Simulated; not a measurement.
Cu$_{3}$Sn:
```xyz
4
Lattice="0.0000 3.0262 3.0262 3.0262 0.0000 3.0262 3.0262 3.0262 0.0000" Properties=species:S:1:pos:R:3 pbc="T T T"
Cu     3.0262     3.0262     3.0262
Cu     4.5393     4.5393     4.5393
Cu     1.5131     1.5131     1.5131
Sn     0.0000     0.0000     0.0000
```

Relaxed with PBEsol. Special points in fractions of this cell's reciprocal vectors: Γ (0.000, 0.000, 0.000); X (0.500, 0.000, 0.500); U (0.625, 0.250, 0.625); K (0.375, 0.375, 0.750); L (0.500, 0.500, 0.500); W (0.500, 0.250, 0.750).

Q: List the band energies nearest the Fermi level at these points for the unnamed program at the PBEsol with spin–orbit coupling level (PAW).

A: In eV from the Fermi level; about four levels below and three above (degenerate sets whole), none deeper than 8.9 eV; points with the same levels are listed once.

```csv
k,below,above
Γ,-2.60 -2.60 -2.60 -2.60,1.72 1.72 2.02 2.02
X,-2.47 -2.47 -2.44 -2.44,0.58 0.58 1.33 1.33
U,-2.35 -2.35 -1.64 -1.64,1.02 1.02 4.00 4.00
L,-2.58 -2.58 -2.41 -2.41,1.26 1.26 1.46 1.46
W,-2.42 -2.42 -2.41 -2.41,3.94 3.94 4.11 4.11
```

Space group Fm-3m. The workflow started from a Materials Project entry (that database holds measured and hypothetical structures alike); the Crystallography Open Database copy checked does not list it. COD files the formula under space group No. 59, 63. With Cu and Sn taken as one species the cell has the higher symmetry Im-3m, so it may be an ordered model of a mixed-site phase. Whether it is the stable phase at ambient conditions was not checked. The PBEsol relaxation kept the symmetry of its start. At this level the phase is mechanically unstable. No spin polarisation was allowed.

Potentials: the later of the program's two PAW sets.
